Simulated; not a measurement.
A run. Input:

Input:
```yaml
crystal:
  lattice:
    - [0.0, 2.5558664474, 2.5558664474]
    - [2.5558664474, 0.0, 2.5558664474]
    - [2.5558664474, 2.5558664474, 0.0]
  atoms:
    - { symbol: Li, position: [0.0, 0.0, 0.0] }
    - { symbol: Cl, position: [0.5, 0.5, 0.5] }
kpoints:
  mp_grid: { grid: [9, 9, 9] }
hamiltonian:
  xc: r2scan
  pseudopotentials: { paw: { folder: ./paw }, kind: paw }
scf:
  occupations: { method: gaussian, width: 0.01 }
relax:
  f_tol: 0.002
  max_steps: 60
  cell: { stress_tol: 0.015 }
output: { eigenvalues: true }
```

Output (shortened):

```
Pseudopotential: Li, paw, valence charge 3
Pseudopotential: Cl, paw, valence charge 7
Functional definition: r2SCAN
Crystal: 2 atoms, lattice volume = 33.392 Å³
Basis set: ecut = 500 eV, 869 PW (Γ), exchange–correlation on 108×108×108 points (64 copies of the dense FFT grid, shifted against one another)
Bands: 9, of which v1, the nominal top of the filled ones, is band 5 counted from 1 (4 counted from 0)
Symmetry: 48 space group operations
Space group: Fm-3m (ITA 225), of the structure as read, at distance tolerance 3.2e-5 Å
k-points: 35 of 729
iter 1 solved again at ethr=1.96e-3 eV; its pass at ethr=3.10e-3 eV (dr2=1.96e-1 eV) is discarded
SCF iter   1: F=—  HF=-1292.585325 eV  |F-HF|=—  |Δ(HF+E_count)|=         —  Δρ=3.11e-2  dr2=2.03e-1  dr2_τ=1.19e-3  ethr=1.96e-3  ⟨swp⟩=1.0  Hψ=3220  notcnv=0
preconditioner: auto → none
SCF iter   2: F=—  HF=-1292.750900 eV  |F-HF|=—  |Δ(HF+E_count)|=   1.66e-1  Δρ=1.45e-2  dr2=4.40e-2  dr2_τ=1.02e-3  ethr=1.96e-3  ⟨swp⟩=2.1  Hψ=457  notcnv=0
SCF iter   3: F=—  HF=-1292.792470 eV  |F-HF|=—  |Δ(HF+E_count)|=   4.16e-2  Δρ=2.50e-3  dr2=1.68e-3  dr2_τ=4.49e-4  ethr=4.40e-4  ⟨swp⟩=2.4  Hψ=583  notcnv=0
SCF iter   4: F=—  HF=-1292.792535 eV  |F-HF|=—  |Δ(HF+E_count)|=   6.41e-5  Δρ=4.19e-4  dr2=3.61e-5  dr2_τ=4.22e-6  ethr=1.68e-5  ⟨swp⟩=3.0  Hψ=621  notcnv=0
SCF iter   5: F=—  HF=-1292.792576 eV  |F-HF|=—  |Δ(HF+E_count)|=   4.14e-5  Δρ=3.76e-5  dr2=7.14e-7  dr2_τ=1.60e-7  ethr=3.61e-7  ⟨swp⟩=2.0  Hψ=627  notcnv=0
SCF iter   6: F=-1292.792576 eV  HF=-1292.792576 eV  |F-HF|=4.07e-10  |Δ(HF+E_count)|=   2.69e-7  Δρ=3.29e-6  dr2=2.89e-9  dr2_τ=1.28e-9  ethr=1.00e-9  ⟨swp⟩=6.0  Hψ=1754  notcnv=0
SCF 1 converged in 6 iterations: F = -1292.792576 eV  dr2 = 2.89e-9
relax step   1: F+E_penalty+E_count = -1292.79257622 eV  Δ(F+E_penalty+E_count) = +0.000e0 eV  max|allowed force component| = 0.0 eV/Å  Δτ_max = 0.0000 Å  P = +0.005 GPa  Ω = 33.392 Å³  (6 SCF iters, dr2 threshold 1.00e-7 eV, accepted)
Crystal: 2 atoms, lattice volume = 33.392 Å³
iter 1 solved again at ethr=2.00e-5 eV; its pass at ethr=3.10e-3 eV (dr2=2.00e-3 eV) is discarded
SCF iter   1: F=—  HF=-1292.792576 eV  |F-HF|=—  |Δ(HF+E_count)|=         —  Δρ=7.83e-6  dr2=2.24e-8  dr2_τ=1.63e-9  ethr=2.00e-5  ⟨swp⟩=1.9  Hψ=3310  notcnv=0
preconditioner: auto → none
SCF iter   2: F=—  HF=-1292.792576 eV  |F-HF|=—  |Δ(HF+E_count)|=   3.61e-7  Δρ=3.65e-6  dr2=7.41e-9  dr2_τ=2.88e-9  ethr=2.24e-10  ⟨swp⟩=4.3  Hψ=726  notcnv=0
SCF iter   3: F=—  HF=-1292.792576 eV  |F-HF|=—  |Δ(HF+E_count)|=   1.43e-9  Δρ=1.73e-6  dr2=1.39e-9  dr2_τ=1.87e-10  ethr=7.41e-11  ⟨swp⟩=2.0  Hψ=443  notcnv=0
SCF iter   4: F=—  HF=-1292.792576 eV  |F-HF|=—  |Δ(HF+E_count)|=  4.77e-12  Δρ=3.22e-7  dr2=1.93e-11  dr2_τ=1.99e-12  ethr=1.39e-11  ⟨swp⟩=2.1  Hψ=426  notcnv=0
SCF iter   5: F=-1292.792576 eV  HF=-1292.792576 eV  |F-HF|=9.09e-13  |Δ(HF+E_count)|=  3.62e-11  Δρ=5.22e-8  dr2=1.19e-12  dr2_τ=1.62e-13  ethr=1.00e-12  ⟨swp⟩=4.2  Hψ=1373  notcnv=0
SCF 2 converged in 5 iterations: F = -1292.792576 eV  dr2 = 1.19e-12
relax step   2: F+E_penalty+E_count = -1292.79257622 eV  Δ(F+E_penalty+E_count) = -1.043e-9 eV  max|allowed force component| = 0.0 eV/Å  Δτ_max = 0.0000 Å  P = +0.005 GPa  Ω = 33.392 Å³  stress off target by 4.51e-3 GPa  SCF on the basis re-selected at this …
basis re-selected at this cell: Δ(F+E_penalty+E_count) = -1.043e-9 eV, ΔP =  0.000 GPa vs the last step
the relaxation is at rest under the 48 symmetry operations that the run kept from its start: a minimum is not shown …
SCF converged after 5 iterations
Stability not checked: this state was not tested for a lower state beside it, because too few of the mixer's solves of this state at the end of the SCF gave a …
Free energy (F): -1292.792576 eV
Harris-Foulkes:  -1292.792576 eV  (|F-HF|=9.09e-13)
Internal energy: -1292.792576 eV  (E = F + TS)
E sigma→0 (E₀):  -1292.792576 eV
Fermi energy:    5.042682 eV
--- Per-component energies (eV) ---
  E_band       = -110.173343
  E_kinetic    = 170.036300
  E_local      = -324.778283  (includes V_loc(G=0)·N_el)
  E_nonlocal   = 11.268092
  E_hartree    = 95.336965
  E_xc         = -113.352117
  E_vxc        = -141.492438  (∫ρ·V_xc dr)
  E_paw        = -692.154034  (= ΣΔE_a)
  E_vpaw       = -23.260408  (= ΣTr[D̂ρ^β])
  E_aug_tail   = 0.000138  (compensation charges beyond the density's cutoff)
  E_vtau       = 7.379313  (kinetic-family band-sum trace: ∫τ·v_τ [+ j·A + Jᵃ·Aᵃ] dr)
  E_ewald      = -439.013231
  E_core_change = -0.136407  (= ΣΔE_core)
  E_smearing   =  0.000000  (= −TS)
  E_closure    = 0.000000  (closes the sum)
  Σ components = -1292.792576   (vs F -1292.792576, Δ=0.00e0)
  [band-id]    e_kinetic+e_local+e_nonlocal+2·e_hartree+e_vxc+e_vpaw+e_augmentation_tail+e_vtau = -110.173356   (vs E_band -110.173343, Δ=-1.31e-5)
--- Forces (eV/Å), atoms counted from 1 ---
  atom   1  Li     0.00000000     0.00000000     0.00000000
  atom   2  Cl     0.00000000     0.00000000     0.00000000
  max |Σ_I F_I| component: 0.0 eV/Å
--- Stress (GPa, compression-positive) ---
        0.004507       0.000000       0.000000
        0.000000       0.004507       0.000000
        0.000000       0.000000       0.004507
  P = ⅓ Tr σ = 0.0045 GPa (0.045 kbar)
--- Band table (eV; the first three rows and the last of 35) ---
  k-point 0: bands = ["-43.3152", "-12.6293", "1.3963", "1.3963", "1.3963", "8.6890", "13.9075", "13.9075", "13.9075"]
  k-point 1: bands = ["-43.3149", "-12.5656", "0.9661", "1.3607", "1.3607", "9.0726", "13.3153", "13.9463", "13.9463"]
  k-point 2: bands = ["-43.3141", "-12.3971", "0.0270", "1.2744", "1.2744", "9.5191", "13.0678", "13.1184", "13.1184"]
  k-point 34: bands = ["-43.3116", "-11.7958", "-0.9356", "-0.5878", "0.3685", "11.5758", "12.1232", "12.2318", "13.5388"]
--- Relaxed structure (1 steps of the walk, 1 accepted, 1 SCFs on fresh bases) ---
  F+E_penalty+E_count = -1292.79257622 eV   max|allowed force component| = 0.0 eV/Å   (the final SCF, on the basis selected at the relaxed cell)
  cell:  # Å, volume = 33.3922 Å³
    - [0.0, 2.5558664474, 2.5558664474]
    - [2.5558664474, 0.0, 2.5558664474]
    - [2.5558664474, 2.5558664474, 0.0]
  atoms:
    - { symbol: Li, position: [0.0, 0.0, 0.0] }
    - { symbol: Cl, position: [0.5000000000000001, 0.5000000000000001, 0.5000000000000001] }
```

Cost: about 6 core-seconds (a rough figure) on shared cores.

The cell was relaxed with r²SCAN under the symmetry of its start.

Potentials: the earlier of the program's two PAW sets. The files were generated under PBE; for other functionals the program regenerates the frozen cores, and for LDA and PBEsol the local potential too.

The program is a plane-wave DFT code.
